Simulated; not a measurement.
input.yaml:

```yaml
crystal:
  lattice:
    - [1.8649252037, -5.8346422436, 0.0]
    - [1.8649252037, 5.8346422436, 0.0]
    - [0.0, 0.0, 3.9811785542]
  atoms:
    - { symbol: Pa, position: [0.8590188811, 0.1409811189, 0.25], spin: 0.28 }
    - { symbol: Pa, position: [0.1409811189, 0.8590188811, 0.75], spin: 0.28 }
    - { symbol: S, position: [0.6202400264, 0.3797599736, 0.25] }
    - { symbol: S, position: [0.3797599736, 0.6202400264, 0.75] }
basis:
  ecutwfc: 420
  ecutrho_ratio: 4
kpoints:
  mp_grid: { grid: [6, 6, 6] }
hamiltonian:
  xc: pbe
scf:
  occupations: { method: gaussian, width: 0.05 }
output:
  forces: true
  stress: true
  eigenvalues: true
  populations: true
magnetization:
  spin_polarized: true
relax:
  f_tol: 0.01
  max_steps: 40
  cell: { stress_tol: 0.1, fix: [volume] }
```

Launched as:
```sh
dft run input.yaml --threads 2 --pin off --max-ram 3072MiB --backend cpu --events-out ev --progress --plain --runs-dir out
```

This is a trial structure: such lanthanide and actinide compounds mostly take the rock-salt structure.

Task: Predict the main results.

Result: Energy lowered by 5.8 meV/atom, pressure -4.0 GPa, gap on the mesh zero (metallic), site spin moments Pa 0.22 μB (PBE, scalar-relativistic).

Output, machine lines left out:

```
band count auto-derived: 37 (N_el = 38.0; filled up to band 19; 24 by the electrons, moments and atoms)
Pseudopotentials: kind: paw
Pseudopotential: Pa, paw, valence charge 13, recommended cutoff 420 eV (normal), Pa.paw
Pseudopotential: S, paw, valence charge 6, recommended cutoff 420 eV (normal), S.paw
Crystal: 4 atoms, lattice volume = 86.640 Å³
Basis set: ecut = 420 eV, 1701 PW (Γ), exchange–correlation on 90×90×54 points (8 copies of the dense FFT grid, shifted against one another)
Bands: 37, of which v1, the nominal top of the filled ones, is band 19 counted from 1 (18 counted from 0)
Symmetry: 8 space group operations
Space group: Cmcm (ITA 63), of the structure as read, at distance tolerance 4.4e-5 Å
Magnetic group: BNS 63.457 (UNI 555), of the structure as read, at distance tolerance 4.4e-5 Å
k-points: 52 of 216
Initial density: superposition of atomic densities (chi_scale 0.1, normalization cell, long waves kept (reshape's long-wave potential 0.01 eV rms))
Starting moments: Σ|m| = 0.56 μB on 2 of 4 sites
Initial wavefunctions: pseudopotential atomic-orbital guess
Functional: x = pbe(κ = 0.804, μ = 0.21951), c = pbe(β = 0.06672)
```

SCF trace (energy estimate counted from the last row; the run made several SCF loops, for ionic steps, more bands or searches for a lower state, numbered loop.iteration):
| iteration | ΔE (eV) | density residual (eV) | M (μB) |
| --- | --- | --- | --- |
| 1.1 | -0.862 | 3.97e0 | 0.672 |
| 1.2 | -0.421 | 2.16e0 | 0.676 |
| 1.3 | 0.029 | 6.92e-2 | 0.598 |
| 1.4 | 0.024 | 6.15e-3 | 0.567 |
| 1.5 | 0.024 | 2.03e-4 | 0.583 |
| 1.6 | 0.024 | 4.67e-5 | 0.605 |
| 1.7 | 0.023 | 5.26e-6 | 0.623 |
| 1.8 | 0.023 | 2.77e-6 | 0.643 |
| 1.9 | 0.023 | 1.03e-6 | 0.647 |
| 1.10 | 0.023 | 1.06e-7 | 0.653 |
| 1.11 | 0.023 | 9.83e-9 | 0.654 |
| 1.12 | 0.023 | 2.06e-9 | 0.654 |
| 1.13 | 0.023 | 1.89e-10 | 0.655 |
| … | … | … | … |
| 7.3 | 0.000 | 7.28e-10 | 0.655 |
| 7.4 | 0.000 | 1.71e-10 | 0.655 |
| 7.5 | 0.000 | 8.64e-11 | 0.655 |
| 7.6 | 0.000 | 2.06e-12 | 0.655 |

```
SCF converged after 6 iterations
Magnetization: 0.6551 μB (19.3276 up, 18.6724 down)
Absolute magnetization: 0.6733 μB (∫|ρ↑−ρ↓|, with the PAW one-centre terms)
Per-site moments (μB) at R_I (Å): [(0.22365, 1.14359), (0.22365, 1.14359), (-0.00032, 1.14359), (-0.00032, 1.14359)]
Free energy (F): -29105.100537 eV
E sigma→0 (E₀):  -29105.095663 eV
Entropy (-TS):   -0.009749 eV (-2.437 meV/atom)
Fermi energy:    15.693001 eV
--- Per-component energies (eV) ---
  E_band       = 82.116134
  E_kinetic    = 713.740982
  E_local      = -874.913916  (includes V_loc(G=0)·N_el)
  E_nonlocal   = 441.790253
  E_hartree    = 275.553922
  E_xc         = -665.010953
  E_vxc        = -532.592280  (∫ρ·V_xc dr)
  E_paw        = -26125.237030  (= ΣΔE_a)
  E_vpaw       = -217.016727  (= ΣTr[D̂ρ^β])
  E_aug_tail   = 0.000010  (compensation charges beyond the density's cutoff)
  E_ewald      = -2871.014055
  E_smearing   = -0.009749  (= −TS)
--- Forces (eV/Å), atoms counted from 1 ---
  atom   1  Pa     0.00000000    -0.00531677     0.00000000
  atom   2  Pa     0.00000000     0.00531677     0.00000000
  atom   3  S      0.00000000    -0.00741361     0.00000000
  atom   4  S      0.00000000     0.00741361     0.00000000
--- Stress (GPa, compression-positive) ---
       -3.999664       0.000000       0.000000
        0.000000      -3.940569       0.000000
        0.000000       0.000000      -3.941780
  P = ⅓ Tr σ = -3.9607 GPa (-39.607 kbar)
--- Relaxed structure (6 steps of the walk, 5 accepted, 1 SCFs on fresh bases) ---
  F+E_penalty+E_count = -29105.10053723 eV   max|allowed force component| = 7.414e-3 eV/Å   (the final SCF, on the basis selected at the relaxed cell)
  cell:  # Å, volume = 86.6398 Å³
    - [1.84976, -5.69753, 0.0]
    - [1.84976, 5.69753, 0.0]
    - [0.0, 0.0, 4.11041]
  atoms:
    - { symbol: Pa, position: [0.86397, 0.13603, 0.25] }
    - { symbol: Pa, position: [0.13603, 0.86397, 0.75] }
    - { symbol: S, position: [0.61838, 0.38162, 0.25] }
    - { symbol: S, position: [0.38162, 0.61838, 0.75] }
--- Löwdin populations: 4 sites ---
  site symbol       q [e]    m [muB]
     0     Pa     13.2233     0.3338
     1     Pa     13.2233     0.3338
     2      S      5.6847    -0.0107
     3      S      5.6847    -0.0107
```

Cost: 94 s on 2 threads of Arm Neoverse V1 (shared host), peak memory 0.59 GiB.

Absolute energies hang on the potentials; compare differences alone.

For elements this heavy, spin–orbit coupling would shift levels and gaps; it isn't included here. Site moments are of spin, integrated over atomic spheres. The k-mesh is coarse, so small energy differences aren't converged.
